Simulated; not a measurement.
W:
```yaml
crystal:
  lattice:
    - [-1.56807, 1.56807, 1.56807]
    - [1.56807, -1.56807, 1.56807]
    - [1.56807, 1.56807, -1.56807]
  atoms:
    - { symbol: W, position: [0.00000, 0.00000, 0.00000] }
```

Relaxed with LDA. Special points in fractions of this cell's reciprocal vectors: Γ (0.000, 0.000, 0.000); H (0.500, -0.500, 0.500); N (0.000, 0.000, 0.500); P (0.250, 0.250, 0.250).

Q: List the band energies nearest the Fermi level at these points for the unnamed program at the LDA level (PAW).

A: In eV from the Fermi level; about four levels below and three above (degenerate sets whole), none deeper than 8.9 eV; … stands for higher levels left out; points with the same levels are listed once.

```
k              below           above
-  -----------------  --------------
Γ  -1.30 -1.30 -1.30     2.26 2.26 …
H        -6.05 -6.05  5.35 5.35 5.35
N        -6.43 -3.70  0.93 2.18 3.18
P  -2.98 -2.98 -2.98  3.36 3.36 6.82
```

Space group Im-3m (bcc (W type)). The cell was relaxed with LDA under the symmetry of its start. The run is not spin-polarised. Scalar-relativistic: spin–orbit coupling is off unless named, which matters more the heavier the elements.

Potentials: the earlier of the program's two PAW sets. The files were generated under PBE; for other functionals the program regenerates the frozen cores, and for LDA and PBEsol the local potential too.
